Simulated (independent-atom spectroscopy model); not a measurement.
**Neutron scattering length density of ScCuW₂O₈**

Material: ScCuW₂O₈, density 7.014 g/cm³ (from a DFT-relaxed cell). Computed from tabulated neutron scattering lengths and cross sections; absorption goes as the wavelength, and magnetic scattering is left out.

Wavelength 1.54 Å.

- Scattering length density: 5.30 × 10⁻⁶ Å⁻²
- Critical q: 0.0163 Å⁻¹
- Absorption coefficient: 0.406 cm⁻¹
- Incoherent coefficient: 0.0581 cm⁻¹
- N × coherent cross section (no crystal structure): 0.463 cm⁻¹
- 1/e length, absorption and incoherent: 21.5 mm
- X-ray scattering length density at Cu Kα (rₑNΣf₁, Henke): 49.4 × 10⁻⁶ Å⁻²
